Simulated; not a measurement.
MgH2:
Space group Pbcn (No. 60); a = 4.421 Å, b = 5.339 Å, c = 4.843 Å, α = 90.00°, β = 90.00°, γ = 90.00°

```
atom  site  symmetry       x       y       z
----  ----  --------  ------  ------  ------
Mg      4c       .2.  0.0000  0.6692  0.2500
H       8d         1  0.2303  0.3943  0.0789
```

Relaxed at zero pressure with the unnamed program at the LDA level (PAW).

Task: The volume is raised by 3 % and shape and atoms relax at that volume. What pressure results, and how do the axes share the change?

Result: -1.4 GPa; a 1.0 %, b 1.1 %, c 0.9 %; the energy rises by 1 meV/atom.

Task: The gap sampled on the k-mesh is 3.33 eV before. And after?

Result: 3.31 eV.

Task: Give the new structure.

Result: 
Space group Pbcn (No. 60); a = 4.464 Å, b = 5.398 Å, c = 4.886 Å, α = β = γ = 90.00°

| atom | site | symmetry | x | y | z |
|---|---|---|---|---|---|
| Mg | 4c | .2. | 0.0000 | 0.6674 | 0.2500 |
| H | 8d | 1 | 0.2285 | 0.3916 | 0.0802 |

The phase is kept; no other phase was compared at this pressure.

The workflow started from a Materials Project entry (that database holds measured and hypothetical structures alike); the Crystallography Open Database copy checked does not list it. It is not the phase usual at ambient conditions (space group No. 136). The LDA relaxation kept the symmetry of its start; phonons on a q-mesh show no instability.

Potentials: the later of the program's two PAW sets.
